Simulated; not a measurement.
An input:

Input:
```yaml
crystal:
  lattice:
    - [5.6568018434, 0.0, 0.0]
    - [0.0, 3.3217545806, 0.0]
    - [0.0, 0.0, 6.4263514571]
  atoms:
    - { symbol: Ge, position: [0.8074637652, 0.75, 0.4342299802] }
    - { symbol: Ge, position: [0.1925362348, 0.25, 0.5657700198] }
    - { symbol: Ge, position: [0.6925362348, 0.25, 0.9342299802] }
    - { symbol: Ge, position: [0.3074637652, 0.75, 0.0657700198] }
    - { symbol: Rh, position: [0.9956639864, 0.75, 0.796060228] }
    - { symbol: Rh, position: [0.0043360136, 0.25, 0.203939772] }
    - { symbol: Rh, position: [0.5043360136, 0.25, 0.296060228] }
    - { symbol: Rh, position: [0.4956639864, 0.75, 0.703939772] }
kpoints:
  mp_grid: { grid: [7, 12, 7] }
  band_path:
    path:
      - [[0.0, 0.0, 0.0], [0.5, 0.0, 0.0], [0.5, 0.5, 0.0], [0.0, 0.5, 0.0], [0.0, 0.0, 0.0], [0.0, 0.0, 0.5], [0.5, 0.0, 0.5], [0.5, 0.5, 0.5], [0.0, 0.5, 0.5], [0.0, 0.0, 0.5]]  # Γ-X-S-Y-Γ-Z-U-R-T-Z
      - [[0.5, 0.0, 0.0], [0.5, 0.0, 0.5]]  # X-U
      - [[0.0, 0.5, 0.0], [0.0, 0.5, 0.5]]  # Y-T
      - [[0.5, 0.5, 0.0], [0.5, 0.5, 0.5]]  # S-R
    npoints: 9
hamiltonian:
  xc: r2scan
  pseudopotentials: { kind: paw }
scf:
  n_extra_bands: 16
  convergence: { dr2_threshold: 0.0000000001 }
  occupations: { method: gaussian, width: 0.05 }
checkpoint: { write: metal.run }
output:
  forces: true
  stress: true
  eigenvalues: true
  cutoff_correction: 700 eV
  dos:
    e_range: [-15.0, 12.0]
    de: 0.05
    nscf_kmesh: { grid: [11, 19, 10] }
    projected: { site_lists: { cell: [Ge, Rh] } }
```

How many symmetry operations and irreducible k-points will the run report?

8 operations, 112 of 588 k-points.

With a cutoff of 500 eV, how many plane waves at Γ?

3067.

It took about 9 core-minutes (a rough figure) on shared server cores.

Space group Pnma. The first step of the workflow began from a Materials Project structure, measured or hypothetical; the Crystallography Open Database files this formula in space group No. 62, but the cells were not matched. Whether it is the stable phase at ambient conditions was not checked. The r²SCAN relaxation kept the symmetry of its start; whether a distortion lowers the energy is not shown. The run is not spin-polarised.

Potentials: the later of the program's two PAW sets.

The program is a plane-wave DFT code.
